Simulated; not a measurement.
LiNbO3:
```
CELL_PARAMETERS angstrom
      2.56711     1.48212     4.60888
     -2.56711     1.48212     4.60888
      0.00000    -2.96425     4.60888
ATOMIC_POSITIONS crystal
  Li 0.70674 0.70674 0.70674
  Li 0.20674 0.20674 0.20674
  Nb 0.98909 0.98909 0.98909
  Nb 0.48909 0.48909 0.48909
  O  0.87834 0.26896 0.62749
  O  0.62749 0.87834 0.26896
  O  0.26896 0.62749 0.87834
  O  0.76896 0.37834 0.12749
  O  0.37834 0.12749 0.76896
  O  0.12749 0.76896 0.37834
```

This is the PBEsol-relaxed structure. Tensor components refer to the Cartesian frame of this cell.

All from plane-wave PAW PBEsol, unless another level is named. Predict the bulk modulus (Birch–Murnaghan fit).

108 GPa.

Predict the elastic constants (relaxed ions, GPa).

C11 = 198, C12 = 59.9, C13 = 68.5, C14 = 9.6, C33 = 233, C44 = 58.1.

Space group R3c. The PBEsol relaxation kept the symmetry of its start. No spin polarisation was allowed.

Potentials: the earlier of the program's two PAW sets. The files were generated under PBE; for other functionals the program regenerates the frozen cores, and for LDA and PBEsol the local potential too.
